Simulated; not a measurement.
Q: Ta₂C in space group P-3m1 (No. 164; Ta on 2d, C on 1a) is relaxed with DFT-PBE with PAW potentials. What lattice parameters of the conventional cell result?

A: a = 3.121 Å, c = 4.962 Å.

Q: Give the free coordinates with the occupied sites.

A: In one choice of origin and axes:

```tsv
atom	site	symmetry	x	y	z
Ta	2d	3m.	0.3333	0.6667	0.2529
C	1a	-3m.	0.0000	0.0000	0.0000
```

Q: Is it a metal or does it have a gap at this level?

A: No gap at this level.

The measured cell (COD 8101059; 293 K, pressure taken as ambient) has 13.77 Å³ per atom; the computed volume differs by 1.3 %, which includes thermal expansion and zero-point motion.

The workflow started from an entry of the Crystallography Open Database (COD, 293 K). Whether it is the stable phase at ambient conditions was not checked. Symmetry was held in the PBE relaxation; whether a distortion lowers the energy is not shown. No spin polarisation was allowed. Spin–orbit coupling is left out wherever it is not named.

Potentials: the later of the program's two PAW sets.
